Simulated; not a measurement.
Input:

Input:
```yaml
crystal:
  lattice:
    - [5.6612796925, 0.0, 0.0]
    - [0.0, 5.6612796925, 0.0]
    - [0.0, 0.0, 5.6612796925]
  atoms:
    - { symbol: N, position: [0.056166766, 0.056166766, 0.056166766] }
    - { symbol: N, position: [0.943833234, 0.943833234, 0.943833234] }
    - { symbol: N, position: [0.443833234, 0.943833234, 0.556166766] }
    - { symbol: N, position: [0.556166766, 0.056166766, 0.443833234] }
    - { symbol: N, position: [0.556166766, 0.443833234, 0.943833234] }
    - { symbol: N, position: [0.443833234, 0.556166766, 0.056166766] }
    - { symbol: N, position: [0.943833234, 0.556166766, 0.443833234] }
    - { symbol: N, position: [0.056166766, 0.443833234, 0.556166766] }
kpoints:
  mp_grid: { grid: [5, 5, 5] }
  band_path:
    path:
      - [[0.0, 0.0, 0.0], [0.0, 0.5, 0.0], [0.5, 0.5, 0.0], [0.0, 0.0, 0.0], [0.5, 0.5, 0.5], [0.0, 0.5, 0.0]]  # Γ-X-M-Γ-R-X
      - [[0.5, 0.5, 0.5], [0.5, 0.5, 0.0], [0.5, 0.0, 0.0]]  # R-M-X_1
      - [VBM, CBM]
    npoints: 16
basis: { xc_grid: 2 }
hamiltonian:
  xc: pbe
  dispersion: d3bj
  pseudopotentials: { kind: paw }
scf:
  n_extra_bands: 16
  convergence: { dr2_threshold: 0.0000000001 }
  occupations: { method: fixed }
checkpoint: { write: static.run }
output:
  forces: true
  stress: true
  eigenvalues: true
  cutoff_correction: 700 eV
  dos:
    e_range: [-15.0, 12.0]
    de: 0.05
    nscf_kmesh: { grid: [8, 8, 8] }
    projected: { site_lists: { cell: [N] } }
```

Output (shortened):

```
Pseudopotential: N, paw, valence charge 5
Functional definition: PBE
Crystal: 8 atoms, lattice volume = 181.445 Å³
Basis set: ecut = 420 eV, 3575 PW (Γ), exchange–correlation on 80×80×80 points (8 copies of the dense FFT grid, shifted against one another)
Bands: 36, of which v1, the nominal top of the filled ones, is band 20 counted from 1 (19 counted from 0)
Symmetry: 24 space group operations
Space group: Pa-3 (ITA 205), of the structure as read, at distance tolerance 5.7e-5 Å
k-points: 11 of 125
SCF iter   1: F=—  HF=-3072.554212 eV  |F-HF|=—  |Δ(HF+E_count)|=         —  Δρ=3.64e-3  dr2=2.27e-2  ethr=1.77e-3  ⟨swp⟩=4.0  Hψ=1443  notcnv=0  defer=92
preconditioner: auto → Resta (q_TF=auto, 2.121 Å⁻¹)
SCF iter   2: F=—  HF=-3072.575592 eV  |F-HF|=—  |Δ(HF+E_count)|=   2.14e-2  Δρ=1.53e-3  dr2=3.47e-3  ethr=5.67e-5  ⟨swp⟩=2.4  Hψ=660  notcnv=0  defer=148
SCF iter   3: F=—  HF=-3072.578060 eV  |F-HF|=—  |Δ(HF+E_count)|=   2.47e-3  Δρ=4.91e-4  dr2=2.37e-4  ethr=8.68e-6  ⟨swp⟩=2.0  Hψ=511  notcnv=0  defer=150
SCF iter   4: F=—  HF=-3072.578027 eV  |F-HF|=—  |Δ(HF+E_count)|=   3.23e-5  Δρ=5.55e-5  dr2=4.61e-6  ethr=5.91e-7  ⟨swp⟩=2.2  Hψ=489  notcnv=0  defer=138
SCF iter   5: F=—  HF=-3072.578192 eV  |F-HF|=—  |Δ(HF+E_count)|=   1.65e-4  Δρ=1.31e-5  dr2=2.35e-7  ethr=1.15e-8  ⟨swp⟩=2.0  Hψ=485  notcnv=0  defer=87
SCF iter   6: F=—  HF=-3072.578194 eV  |F-HF|=—  |Δ(HF+E_count)|=   1.88e-6  Δρ=2.90e-6  dr2=1.03e-8  ethr=5.88e-10  ⟨swp⟩=2.0  Hψ=485  notcnv=0  defer=87
SCF iter   7: F=—  HF=-3072.578194 eV  |F-HF|=—  |Δ(HF+E_count)|=   1.04e-9  Δρ=4.52e-7  dr2=2.12e-10  ethr=2.58e-11  ⟨swp⟩=2.0  Hψ=485  notcnv=0  defer=87
SCF iter   8: F=-3072.578194 eV  HF=-3072.578194 eV  |F-HF|=0.00e0  |Δ(HF+E_count)|=  5.14e-11  Δρ=7.52e-8  dr2=5.89e-12  ethr=1.00e-12  ⟨swp⟩=11.4  Hψ=2140  notcnv=0
SCF 1 converged in 8 iterations: F = -3072.578194 eV  dr2 = 5.89e-12
NSCF: frozen V_eff on 24 k-points
NSCF: frozen V_eff on 24 k-points
NSCF: frozen V_eff on 24 k-points
NSCF: frozen V_eff on 24 k-points
NSCF: frozen V_eff on 14 k-points
NSCF: frozen V_eff on 10 k-points
NSCF: frozen V_eff on 10 k-points
NSCF: frozen V_eff on 3 k-points
NSCF: frozen V_eff on 131 k-points
NSCF: frozen V_eff on 45 k-points
SCF converged after 8 iterations
Free energy (F): -3072.578194 eV
Harris-Foulkes:  -3072.578194 eV  (|F-HF|=0.00e0)
Internal energy: -3072.578194 eV  (E = F + TS)
E sigma→0 (E₀):  -3072.578194 eV
Estimated correction to a cutoff of 700 eV: -0.050055 eV
Fermi energy:    -5.643251 eV
--- Per-component energies (eV) ---
  E_band       = -424.354931
  E_kinetic    = 1003.140287
  E_local      = -2986.637505  (includes V_loc(G=0)·N_el)
  E_nonlocal   = 384.013957
  E_hartree    = 956.060390
  E_xc         = -460.731670
  E_vxc        = -582.728421  (∫ρ·V_xc dr)
  E_paw        = -1018.755776  (= ΣΔE_a)
  E_vpaw       = -154.264799  (= ΣTr[D̂ρ^β])
  E_aug_tail   = 0.000691  (compensation charges beyond the density's cutoff)
  E_ewald      = -949.236008
  E_disp       = -0.432559  (pairwise vdW)
  E_smearing   =  0.000000  (= −TS)
  E_closure    =  0.000000  (closes the sum)
  Σ components = -3072.578194   (vs F -3072.578194, Δ=0.00e0)
  [band-id]    e_kinetic+e_local+e_nonlocal+2·e_hartree+e_vxc+e_vpaw+e_augmentation_tail = -424.355010   (vs E_band -424.354931, Δ=-7.87e-5)
--- Forces (eV/Å), atoms counted from 1 ---
  atom   1  N      0.00009233     0.00009233     0.00009233
  atom   2  N     -0.00009233    -0.00009233    -0.00009233
  atom   3  N     -0.00009233    -0.00009233     0.00009233
  atom   4  N      0.00009233     0.00009233    -0.00009233
  atom   5  N      0.00009233    -0.00009233    -0.00009233
  atom   6  N     -0.00009233     0.00009233     0.00009233
  atom   7  N     -0.00009233     0.00009233    -0.00009233
  atom   8  N      0.00009233    -0.00009233     0.00009233
  max |Σ_I F_I| component: 1.11e-18 eV/Å
--- Stress (GPa, compression-positive) ---
        0.003912       0.000000       0.000000
        0.000000       0.003912       0.000000
        0.000000       0.000000       0.003912
  P = ⅓ Tr σ = 0.0039 GPa (0.039 kbar)
--- Band table (eV; the first three rows and the last of 11) ---
  k-point 0: bands = ["-23.7752", "-23.7206", "-23.7206", "-23.7206", "-9.1869", "-9.1869", "-9.1869", "-9.0270", "-7.3178", "-7.3178", "-7.3178", "-7.1331", "-7.1331", "-6.9676", "-6.9676", "-6.9676", "-6.5071", "-5.6651", "-5.6651", "-5.6651", "1.7647", …
  k-point 1: bands = ["-23.7699", "-23.7258", "-23.7205", "-23.7205", "-9.1831", "-9.1821", "-9.1708", "-9.0414", "-7.3339", "-7.3116", "-7.3082", "-7.1586", "-7.1219", "-7.0692", "-6.9943", "-6.9872", "-6.3357", "-5.7062", "-5.6569", "-5.6566", "1.8351", …
  k-point 2: bands = ["-23.7563", "-23.7395", "-23.7205", "-23.7204", "-9.1761", "-9.1750", "-9.1298", "-9.0803", "-7.3548", "-7.3345", "-7.2750", "-7.2177", "-7.1187", "-7.0875", "-7.0602", "-7.0358", "-6.0601", "-5.8372", "-5.6436", "-5.6433", "1.9785", …
  k-point 10: bands = ["-23.7378", "-23.7326", "-23.7326", "-23.7326", "-9.1798", "-9.1798", "-9.1751", "-9.1648", "-7.3459", "-7.3045", "-7.3024", "-7.3024", "-7.0011", "-7.0011", "-6.9697", "-6.9697", "-5.8927", "-5.8291", "-5.8291", "-5.8212", "2.3044", …
```

Cost: very roughly 70 core-seconds on shared cores.

The cell was relaxed with PBE+D3(BJ) under the symmetry of its start. The substance is a gas or liquid at ambient conditions; this is its low-temperature solid.

Potentials: the later of the program's two PAW sets.

The program is a plane-wave DFT code.
